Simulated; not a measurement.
In DFT-HSE06 with PAW potentials, TaN in the hexagonal phase (P-6m2; Ta on 1a, N on 1f) relaxes to a = 2.927 Å, c = 2.875 Å. Ta has 6 nearest neighbours from 2.22 Å (trigonal prismatic); N has 6 nearest neighbours from 2.22 Å (trigonal prismatic).

Electronic character: no gap, with almost no states at the Fermi level (zero-gap or semimetallic).

The bulk modulus is 371 GPa. Bader charges are Ta +1.68, N -1.68 e.

The cell is a constructed one: a structure type filled with these elements; the Crystallography Open Database files this formula in space group No. 187, but the cells were not matched. It is not the phase stable at ambient conditions, which is ε-TaN, another hexagonal structure (CoSn type). Symmetry was held in the HSE06 relaxation; whether a distortion lowers the energy is not shown. The run is not spin-polarised. The hybrid run found no gap, on a coarse k-mesh. Spin–orbit coupling is left out wherever it is not named.

Potentials: the later of the program's two PAW sets.
